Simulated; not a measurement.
# Calculated quadrupolar parameters for SrHgGeSe4

The cell is a measured structure from the Crystallography Open Database (COD), its atoms then relaxed with PBE in this cell.

Space group Ama2 (No. 40); a = 10.8375, b = 10.7456, c = 6.6377 Å.

| site | Wyckoff | site symmetry | x | y | z |
| --- | --- | --- | --- | --- | --- |
| Sr | 4a | ..2 | 0.0000 | 0.0000 | 0.2561 |
| Ge | 4b | m.. | 0.2500 | 0.2186 | 0.7382 |
| Hg | 4b | m.. | 0.2500 | 0.8364 | 0.6918 |
| Se7 | 8c | 1 | 0.0731 | 0.7295 | 0.4533 |
| Se11 | 4b | m.. | 0.2500 | 0.4144 | 0.5586 |
| Se13 | 4b | m.. | 0.2500 | 0.0662 | 0.4839 |

One atom of each set is listed; the run and its k-mesh use a cell of 14 atoms with edges of 10.84, 6.32, 6.32 Å.

Level of theory: DFT, r2SCAN, plane waves and PAW, scalar-relativistic, 500 eV cutoff, Γ-centred 3×5×5 k-points, Fermi–Dirac smearing 0.02 eV.

Conventions: |V_zz| ≥ |V_yy| ≥ |V_xx|, η = (V_xx − V_yy)/V_zz, C_Q = eQV_zz/h.

Sr-87: I = 9/2, Q = 305.0 mb; Ge-73: I = 9/2, Q = -196.0 mb; Hg-201: I = 3/2, Q = 387.0 mb. Quadrupole moments are those of Pyykkö's year-2017 table.

```json
{"site": "Sr", "atoms": "2", "first shell": "8 Se at 3.15–3.28 Å", "V_zz (10²¹ V/m²)": "-3.18", "η": "0.96", "C_Q (MHz)": "-23.5"}
{"site": "Ge", "atoms": "2", "first shell": "4 Se at 2.35–2.42 Å", "V_zz (10²¹ V/m²)": "2.65", "η": "0.98", "C_Q (MHz)": "-12.5"}
{"site": "Hg", "atoms": "2", "first shell": "4 Se at 2.58–2.83 Å", "V_zz (10²¹ V/m²)": "-20.7", "η": "0.45", "C_Q (MHz)": "-194"}
{"site": "Se7", "atoms": "4", "first shell": "1 Ge at 2.39 Å, 1 Hg at 2.74 Å, angle 79°; also 2 Sr at 3.28 Å", "V_zz (10²¹ V/m²)": "29.3", "η": "0.83", "C_Q (MHz)": "–"}
{"site": "Se11", "atoms": "2", "first shell": "1 Ge at 2.42 Å, 1 Hg at 2.58 Å, angle 101°; also 2 Sr at 3.15 Å", "V_zz (10²¹ V/m²)": "-30.8", "η": "0.63", "C_Q (MHz)": "–"}
{"site": "Se13", "atoms": "2", "first shell": "1 Ge at 2.35 Å; also 1 Hg at 2.83 Å, 2 Sr at 3.18 Å", "V_zz (10²¹ V/m²)": "33.7", "η": "0.45", "C_Q (MHz)": "–"}
```

At Hg V_zz points along its shortest bond, to Se (within 6°). At Se11 V_zz stands upright on the plane of its two bonds (within 1°). At Se13 V_zz points along its bond to Ge (within 1°).

Se has no stable isotope with a ground-state quadrupole moment in the table, so no C_Q is given.

The largest force is 0.4 eV/Å, so the atoms aren't at the calculated equilibrium and relaxing them would move these values. Spin–orbit coupling is left out, which by the program's warning shifts gradients at and beside heavy atoms such as Hg by some per cent, and by up to a factor of two. Where η is near 1 the sign of V_zz means little.

Timing: the run behind this (14 atoms in its input) needed 6.6 min of wall time on one thread of Intel Xeon at 2.5 GHz (Skylake/Cascade Lake), with a peak memory of 1.8 GiB. Launch command: `dft run input.yaml --threads 1 --pin off --max-ram 3072MiB --backend cpu --events-out ev --progress --plain --runs-dir out`. The host was shared with other jobs. The program was a development build.
